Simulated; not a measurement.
BeTe (CsCl type), relaxed with r²SCAN (plane waves, PAW): a = 3.3727 Å, b = 3.3727 Å, c = 3.3727 Å, α = 90.00°, β = 90.00°, γ = 90.00°.

```
Property              Value
--------------------  -----
ΔH_f (eV/atom)         0.86
B₀ by P(V) fit (GPa)   58.4
```

**Question.** The same phase is relaxed and computed with PBE in the same code. What are the cell and these values now?

**Answer.** a = 3.3611 Å, b = 3.3611 Å, c = 3.3611 Å, α = 90.00°, β = 90.00°, γ = 90.00°.

- ΔH_f (eV/atom): 0.77
- B₀ by P(V) fit (GPa): 59.9

Constructed cells (a structure type filled with these elements, in neither database checked): BeTe, CsCl type. Unstable at this level: BeTe, CsCl type with r²SCAN. All cells were relaxed under the symmetry of their starts (and spin orders); stability against distortions was not tested throughout. Scalar-relativistic: spin–orbit coupling is off unless named, which matters more the heavier the elements.

Potentials: the later of the program's two PAW sets.

The program is a plane-wave DFT code.

Formation energies count from the lowest solids of the elements computed at the same level, not from gases.
